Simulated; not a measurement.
Ga$_{2}$S$_{3}$ (space group Cc)

```yaml
crystal:
  lattice:
    - [5.56123, -3.19646, 0.00000]
    - [5.56123, 3.19646, 0.00000]
    - [-3.60990, 0.00000, 6.00209]
  atoms:
    - { symbol: Ga, position: [0.73045, 0.86409, 0.38063] }
    - { symbol: Ga, position: [0.86409, 0.73045, 0.88063] }
    - { symbol: Ga, position: [0.35969, 0.55317, 0.37164] }
    - { symbol: Ga, position: [0.55317, 0.35969, 0.87164] }
    - { symbol: S, position: [0.75564, 0.56305, 0.49492] }
    - { symbol: S, position: [0.56305, 0.75564, 0.99492] }
    - { symbol: S, position: [0.40616, 0.23895, 0.48686] }
    - { symbol: S, position: [0.23895, 0.40616, 0.98686] }
    - { symbol: S, position: [0.91690, 0.08989, 0.01695] }
    - { symbol: S, position: [0.08989, 0.91690, 0.51695] }
```

This relaxed cell (volume V₀) is scaled evenly in all directions, its shape held. The atoms relax within the cell's symmetry.

All values below come from PBEsol (plane waves to 420 eV, PAW, scalar-relativistic). k mesh 6×6×6 (Γ-centred), Fermi-Dirac smearing 0.05 eV. Energies are smeared free energies. Compression counts positive. With the shape held, the modulus is that of even scaling; a crystal free to change shape is softer. Ga2S3 was relaxed with its symmetry unable to fall. ΔE is measured from the relaxed starting cell.

```csv
V (Å³/atom),ΔE (meV/atom)
20.059,9.9
20.379,5.4
20.699,2.3
21.019,0.6
21.339,0.0
21.659,0.5
21.979,2.1
22.299,withheld
22.619,7.8
```

Task: Fit a third-order Birch-Murnaghan form (E₀, V₀, B₀, B₀′ free) to the given rows and predict ΔE at V = 22.299.

Result: Least squares on the 8 given rows: ΔE = E₀ + (9V₀B₀/16)·y²·[2 + (B₀′ − 4)y], y = (V₀/V)^(2/3) − 1, with V₀ = 21.338 Å³/atom, B₀ = 36.54 GPa (160.2 GPa = 1 eV/Å³; the term in eV is multiplied by 1000), B₀′ = 5.02, E₀ = 0.00 meV/atom; root-mean-square residual 0.02 meV/atom. At 22.299 the fit gives 4.5 meV/atom; the calculation gives 4.5 meV/atom, the same to the digits shown. For the pressure the fit gives -1.44 GPa against the computed -1.44 GPa.

(A scan under strain: stresses follow from slopes of the energy per volume, elastic moduli from its curvatures.)
